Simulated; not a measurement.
TiAu:
```
TiAu
1.0
    4.58822     0.00000     0.00000
    0.00000     2.89117     0.00000
    0.00000     0.00000     4.90624
Ti Au
2 2
Direct
  0.25000   0.00000   0.81477
  0.75000   0.00000   0.18523
  0.25000   0.50000   0.32077
  0.75000   0.50000   0.67923
```
The run is spin-polarised; directions of the spins, atom by atom: ↑ ↑ 0 0.

Relaxed with PBEsol. Special points in fractions of this cell's reciprocal vectors: Γ (0.000, 0.000, 0.000); X (0.500, 0.000, 0.000); S (0.500, 0.500, 0.000); Y (0.000, 0.500, 0.000); Z (0.000, 0.000, 0.500); U (0.500, 0.000, 0.500); R (0.500, 0.500, 0.500); T (0.000, 0.500, 0.500).

**Question.** List the band energies nearest the Fermi level at these points for DFT-PBEsol with PAW potentials.

**Answer.** In eV from the Fermi level; about four levels below and three above (degenerate sets whole), none deeper than 8.9 eV; points with the same levels are listed once.

| k | below | above |
|---|---|---|
| Γ ↑ | -0.58 -0.57 -0.32 -0.23 | 1.48 2.00 2.03 |
| X ↑ | -0.94 -0.94 -0.04 -0.04 | 0.24 0.24 1.65 1.65 |
| S ↑ | -1.36 -1.36 -0.96 -0.96 | 0.19 0.19 2.22 2.22 |
| Y ↑ | -1.23 -0.82 -0.44 -0.14 | 0.79 1.74 2.17 |
| Z ↑ | -0.80 -0.79 -0.59 -0.45 | 0.72 1.47 1.66 |
| U ↑ | -2.90 -2.90 -0.98 -0.98 | 0.50 0.50 1.22 1.22 |
| R ↑ | -0.12 -0.12 -0.09 -0.09 | 0.50 0.50 2.01 2.01 |
| T ↑ | -1.08 -0.92 -0.46 -0.16 | 0.25 2.09 2.10 |
| Γ ↓ | -2.97 -1.28 -0.43 0.00 | 0.20 0.46 2.05 |
| X ↓ | -3.87 -3.87 -0.48 -0.48 | 0.30 0.30 0.65 0.65 |
| S ↓ | -1.23 -1.23 -0.82 -0.82 | 0.88 0.88 2.62 2.62 |
| Y ↓ | -1.74 -1.35 -1.05 -0.77 | 0.06 0.31 1.00 |
| Z ↓ | -1.30 -0.50 -0.23 -0.09 | 0.24 0.93 1.76 |
| U ↓ | -2.78 -2.78 -0.37 -0.37 | 0.74 0.74 1.49 1.49 |
| R ↓ | -3.47 -3.47 -1.22 -1.22 | 0.03 0.03 0.05 0.05 |
| T ↓ | -1.15 -0.98 -0.59 -0.27 | 0.43 0.62 2.33 |

Space group Pmma. The first step of the workflow began from a Materials Project structure, measured or hypothetical; the Crystallography Open Database copy checked does not list it. COD files the formula under space group No. 221. The cell is of the B19 (AuCd) type, the low-temperature structure of the ordered compound; the cubic one is its high-temperature form. The cell was relaxed with PBEsol under the symmetry of its start; whether a distortion lowers the energy is not shown. Magnetic state: ferromagnetic as run, not a proven ground state; real TiAu is an itinerant antiferromagnet at low temperature. Spin–orbit coupling is left out wherever it is not named.

Potentials: the later of the program's two PAW sets.
